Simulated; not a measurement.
TaMo (rock salt, Fm-3m) at seven volumes, PBEsol (plane waves, PAW), scaled uniformly. One row is withheld.

```json
[
 {"V (Å³/atom)": "16.712", "P (GPa)": "20.31"},
 {"V (Å³/atom)": "17.263", "P (GPa)": "12.56"},
 {"V (Å³/atom)": "17.814", "P (GPa)": "5.84"},
 {"V (Å³/atom)": "18.365", "P (GPa)": "0.00"},
 {"V (Å³/atom)": "18.916", "P (GPa)": "?"},
 {"V (Å³/atom)": "19.467", "P (GPa)": "-9.42"},
 {"V (Å³/atom)": "20.018", "P (GPa)": "-13.19"}
]
```

Problem. Fit the shown pressures and predict the withheld one.

Solution. P = (3/2)B₀(x^(7/2) − x^(5/2))[1 + (3/4)(B′ − 4)(x − 1)] with x = (V₀/V)^(2/3). Least squares on the six rows gives V₀ = 18.366 Å³/atom, B₀ = 180 GPa, B′ = 3.76. At V = 18.916, x = 0.9805 and P = -5.02 GPa. The run itself gave -5.05 GPa.

The start of the workflow was typed in or built on a structure type; neither database checked (COD, Materials Project) lists it. Whether it is the stable phase at ambient conditions was not checked. The cell was relaxed with PBEsol under the symmetry of its start. At this level the phase is mechanically unstable. No spin polarisation was allowed. Its formation energy is positive at this level, so the cell may be metastable or incomplete. Scalar-relativistic: spin–orbit coupling is off unless named, which matters more the heavier the elements.

Potentials: the earlier of the program's two PAW sets. The files were generated under PBE; for other functionals the program regenerates the frozen cores, and for LDA and PBEsol the local potential too.
